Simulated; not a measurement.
An input:

Input:
```yaml
crystal:
  lattice:
    - [0.0, 2.5039714097, 2.5039714097]
    - [2.5039714097, 0.0, 2.5039714097]
    - [2.5039714097, 2.5039714097, 0.0]
  atoms:
    - { symbol: Cr, position: [0.5, 0.5, 0.5] }
    - { symbol: Cr, position: [0.75, 0.75, 0.75] }
kpoints:
  mp_grid: { grid: [14, 14, 14] }
basis: { xc_grid: 2 }
hamiltonian:
  xc: pbesol
  pseudopotentials: { paw: { folder: ./paw }, kind: paw }
scf:
  occupations: { method: gaussian, width: 0.1 }
relax:
  f_tol: 0.002
  max_steps: 60
  cell: { stress_tol: 0.015 }
output: { eigenvalues: true }
```

How many symmetry operations and irreducible k-points will the run report?

48 operations, 104 of 2744 k-points.

With a cutoff of 420 eV, how many plane waves at Γ?

609.

It took very roughly 12 core-seconds on shared server cores.

Space group Fd-3m (diamond). The start of the workflow was typed in or built on a structure type; neither database checked (COD, Materials Project) lists it. It is not the phase usual at ambient conditions (space group No. 229). The cell was relaxed with PBEsol under the symmetry of its start; whether a distortion lowers the energy is not shown. The run is not spin-polarised.

Potentials: the earlier of the program's two PAW sets. The files were generated under PBE; for other functionals the program regenerates the frozen cores, and for LDA and PBEsol the local potential too.

The program is a plane-wave DFT code.
